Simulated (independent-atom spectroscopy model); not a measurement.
## X-ray reflectivity of InP / Al₂O₃

Calculated: specular X-ray reflectivity by Parratt recursion with Névot-Croce roughness and Henke factors; no beam divergence or background; θ is the grazing angle of incidence, not 2θ. Photon energy 8047.8 eV; layers from the top.

```
layer  density (g/cm³)  thickness (nm)  roughness of its top (nm)
  InP             4.32            25.8                       0.23
Al₂O₃             3.95       substrate                       0.27
```

(θ (°), log₁₀ R): (0.090, -0.02), (0.130, -0.04), (0.170, -0.05), (0.210, -0.08), (0.250, -0.13), (0.290, -0.52), (0.330, -0.96), (0.370, -1.38), (0.410, -1.53), (0.450, -1.80), (0.490, -2.05), (0.530, -2.13), (0.570, -2.26), (0.610, -2.48), (0.650, -2.61), (0.690, -2.64), (0.730, -2.76), (0.770, -2.95), (0.810, -3.03), (0.850, -3.04), (0.890, -3.14), (0.930, -3.31), (0.970, -3.38), (1.010, -3.38), (1.050, -3.45), (1.090, -3.60), (1.130, -3.68), (1.170, -3.67), (1.210, -3.71), (1.250, -3.85), (1.290, -3.94), (1.330, -3.93), (1.370, -3.95), (1.410, -4.07), (1.450, -4.18), (1.490, -4.16), (1.530, -4.16), (1.570, -4.26), (1.610, -4.38), (1.650, -4.39), (1.690, -4.37), (1.730, -4.44), (1.770, -4.57), (1.810, -4.59), (1.850, -4.56), (1.890, -4.61), (1.930, -4.73), (1.970, -4.79), (2.010, -4.75), (2.050, -4.77)

The reflectivity stays below one half from 0.29° on. Away from its ends the grid shows 2 minima deeper than 0.02 in log₁₀ R, and log₁₀ R is -4.8 at 2.05°.
